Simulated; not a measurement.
The start is a generated cell, GaCo built in the AFLOW prototype AB_tP4_131_c_e (B17, as in PtS). The structure is fully relaxed (lattice and positions, P = 0) with PBE (plane waves to 420 eV, PAW, scalar-relativistic). The first steps use a coarse 10×10×8 k-mesh.

Input geometry:
```
GaCo
1.0
    3.42958     0.00000     0.00000
    0.00000     3.42958     0.00000
    0.00000     0.00000     4.26983
Ga Co
2 2
Direct
  0.00000   0.50000   0.00000
  0.50000   0.00000   0.50000
  0.00000   0.00000   0.25000
  0.00000   0.00000   0.75000
```
Spin-polarised start, with parallel moments on Co.

How much energy is released per atom?

1.37 eV/atom.

How does the volume per atom move from start to end?

+58.2 %, from 12.56 to 19.87 Å³/atom.

What magnetic moments remain?

Net 0.43 μB/atom, ferromagnetic.

What does it relax into? Give the structure.


Space group P4₂/mmc (No. 131); a = 4.1887 Å, b = 4.1887 Å, c = 4.5291 Å, α = 90.00°, β = 90.00°, γ = 90.00°

```
atom  site  symmetry       x       y       z
----  ----  --------  ------  ------  ------
Ga      2c      mmm.  0.0000  0.5000  0.0000
Co      2e      -4m2  0.0000  0.0000  0.2500
```

The space group stays P4₂/mmc (No. 131) (the run could not lower it); the end is AFLOW prototype AB_tP4_131_c_e (B17, as in PtS), with 4 atoms in the primitive magnetic cell. Final values are on a 11×11×10 k-mesh of the relaxed cell. Spin state reached: ferromagnetic (net 0.43 μB/atom), from parallel starting moments; other spin orders were not run from this start.

The run could not lose the symmetry of its start, so the end can be a saddle point.

All atoms sit on sites fixed by symmetry, so only the cell could relax.

The relaxed structure here is a generated cell of GaCo: the first start was made by placing the elements on the sites of a structure type, and the end was not matched to a known phase here, so it may be hypothetical.
